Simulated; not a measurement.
TiN (rock salt), relaxed and computed with several functionals (plane waves, PAW).

| functional | a (Å) | ΔH_f (eV/atom) | B₀ by P(V) fit (GPa) |
|---|---|---|---|
| r²SCAN | 4.233 | -1.93 | 295 |
| PBE | 4.246 | -1.70 | 277 |
| PBEsol | 4.204 | -1.91 | 300 |

All cells were relaxed under the symmetry of their starts (and spin orders); stability against distortions was not tested throughout. Rows with no word on spin ran without spin polarisation.

Potentials: the earlier of the program's two PAW sets. The files were generated under PBE; for other functionals the program regenerates the frozen cores, and for LDA and PBEsol the local potential too.

The program is a plane-wave DFT code.

Formation energies count from the lowest solids of the elements computed at the same level, not from gases.
